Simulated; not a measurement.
Given:

RbCl:
```yaml
crystal:
  lattice:
    - [0.00000, 3.32962, 3.32962]
    - [3.32962, 0.00000, 3.32962]
    - [3.32962, 3.32962, 0.00000]
  atoms:
    - { symbol: Rb, position: [0.00000, 0.00000, 0.00000] }
    - { symbol: Cl, position: [0.50000, 0.50000, 0.50000] }
```

This is the HSE06-relaxed structure.

Problem. All from the unnamed program at the HSE06 level (PAW), unless another level is named. Give the gap with spin–orbit coupling.

Solution. 6.13 eV (at the special points and the edges found without it).

Problem. Next, the band gap?

Solution. 6.18 eV (direct).

Problem. Give the valence-band maximum.

Solution. at Γ.

Space group Fm-3m (rock salt). Symmetry was held in the HSE06 relaxation. The hybrid was solved on a coarse mesh, the path and, where they were found, the r²SCAN edge points; its band edges are the extreme levels among these. Scalar-relativistic: spin–orbit coupling is off unless named, which matters more the heavier the elements.

Potentials: the later of the program's two PAW sets.
